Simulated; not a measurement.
According to PBEsol in a plane-wave PAW code, Ga in the orthorhombic phase (Cmcm; Ga on 8g) relaxes to a = 7.654 Å, b = 4.570 Å, c = 4.544 Å.

Electronic character: metallic (no gap). Gap from PBEsol with spin–orbit coupling: none (metallic).

The bulk modulus is 51.1 GPa. The highest mode at Γ lies at 30.1 meV.

The workflow started from a Materials Project entry (that database holds measured and hypothetical structures alike); the Crystallography Open Database files this formula in space group No. 63, but the cells were not matched. It is not the phase usual at ambient conditions (space group No. 64). The PBEsol relaxation kept the symmetry of its start; of distortions, only those at the zone centre were tested. Axis ratios of metals converge slowly with the k-mesh, so a and c are less sure than the volume. Spin–orbit coupling is left out wherever it is not named.

Potentials: the later of the program's two PAW sets.
